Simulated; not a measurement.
MgSe:
```yaml
crystal:
  lattice:
    - [4.17183, 0.00000, 0.00000]
    - [-2.08591, 3.61291, 0.00000]
    - [0.00000, 0.00000, 6.71466]
  atoms:
    - { symbol: Mg, position: [0.66667, 0.33333, 0.49777] }
    - { symbol: Mg, position: [0.33333, 0.66667, 0.99777] }
    - { symbol: Se, position: [0.66667, 0.33333, 0.87723] }
    - { symbol: Se, position: [0.33333, 0.66667, 0.37723] }
```

Tensor components refer to the Cartesian frame of this cell.

Question: Give the high-frequency dielectric tensor and the Born effective charge tensors of the independent atoms from DFPT, LDA in a plane-wave PAW code.

Answer: 
ε∞:
```
4.75  0.00  0.00
0.00  4.75  0.00
0.00  0.00  4.89
```
Z* of atom 1 (Mg), rows: field, columns: displacement, in e:
```
1.86  0.00  0.00
0.00  1.86  0.00
0.00  0.00  1.94
```
Z* of atom 3 (Se), rows: field, columns: displacement, in e:
```
-1.86   0.00   0.00
 0.00  -1.86   0.00
 0.00   0.00  -1.94
```

Space group P6_3mc (wurtzite). The workflow started from a Materials Project entry (that database holds measured and hypothetical structures alike); the Crystallography Open Database copy checked does not list it. COD files the formula under space group No. 225. Whether it is the stable phase at ambient conditions was not checked. The LDA relaxation kept the symmetry of its start; whether a distortion lowers the energy is not shown. Spin–orbit coupling is left out wherever it is not named.

Potentials: the later of the program's two PAW sets.
